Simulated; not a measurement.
Here is the system:

SiBCN:
```cif
data_CBNSi
_chemical_formula_sum 'B1 Si1 C1 N1'
_space_group_name_H-M_alt 'P 1'
_space_group_IT_number 1
_cell_length_a 2.86167
_cell_length_b 2.86167
_cell_length_c 4.63498
_cell_angle_alpha 90.000
_cell_angle_beta 90.000
_cell_angle_gamma 120.000
loop_
_space_group_symop_operation_xyz
  'x, y, z'
loop_
_atom_site_label
_atom_site_type_symbol
_atom_site_fract_x
_atom_site_fract_y
_atom_site_fract_z
_atom_site_occupancy
B1 B 0.33333 0.66667 0.49141 1
Si1 Si 0.66667 0.33333 0.00172 1
C1 C 0.33333 0.66667 0.14590 1
N1 N 0.66667 0.33333 0.61096 1
```

This is the PBEsol-relaxed structure.

Task: All from plane-wave PAW PBEsol, unless another level is named. Estimate the magnitude of the largest static χ(2) component (electronic part, ions clamped).

Result: 12 pm/V.

Task: Next, the static dielectric constant ε0 (ions relaxed, cell fixed)?

Result: 11.4 (xx = yy), 9.09 (zz).

Space group P3m1. The start of the workflow was typed in or built on a structure type; neither database checked (COD, Materials Project) lists it. Whether it is the stable phase at ambient conditions was not checked. The cell was relaxed with PBEsol under the symmetry of its start; phonons on a q-mesh show no instability. The volume moved by -19 % from the start of the relaxation.

Potentials: the earlier of the program's two PAW sets. The files were generated under PBE; for other functionals the program regenerates the frozen cores, and for LDA and PBEsol the local potential too.
